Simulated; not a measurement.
Task: Mn (bcc (W type), Im-3m) is relaxed with LDA (plane waves, PAW). What lattice parameters of the conventional cell result?

Result: a = 2.724 Å.

This is a known high-temperature phase of the composition, computed here at zero pressure and temperature. Symmetry was held in the LDA relaxation; whether a distortion lowers the energy is not shown. The workflow began spin-polarised and lost its moments.

Potentials: the later of the program's two PAW sets.
